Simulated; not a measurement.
MgO in space group P4_2/mmc (No. 131; Mg on 2c, O on 2e) at seven volumes, plane-wave PAW PBE, shape and atoms relaxed at each. One row is withheld.

| V (Å³/atom) | P (GPa) | gap on the k-mesh (eV) |
|---|---|---|
| 11.255 | ? | ? |
| 11.626 | 7.10 | 1.44 |
| 11.997 | 3.29 | 1.29 |
| 12.368 | 0.01 | 1.16 |
| 12.740 | -2.84 | 1.04 |
| 13.111 | -5.29 | 0.93 |
| 13.482 | -7.40 | 0.82 |

Problem. Fit the shown pressures and predict the withheld one.

Solution. P = (3/2)B₀(x^(7/2) − x^(5/2))[1 + (3/4)(B′ − 4)(x − 1)] with x = (V₀/V)^(2/3). Least squares on the six rows gives V₀ = 12.369 Å³/atom, B₀ = 102 GPa, B′ = 3.90. At V = 11.255, x = 1.0649 and P = 11.57 GPa. The run itself gave 11.53 GPa.

Problem. Do the same for the gap.

Solution. A parabola in y = ln(V/V₀) gives E_g = 1.16 + (-4.2)y + (4)y² eV; at y = -0.0944 that is 1.59 eV. The run gave 1.59 eV.

A made-up cell: these elements were put on the sites of a structure type; neither database checked (COD, Materials Project) lists it. It is not the phase usual at ambient conditions (space group No. 225). The PBE relaxation kept the symmetry of its start. At this level the phase is dynamically unstable (imaginary phonons).

Potentials: the later of the program's two PAW sets.
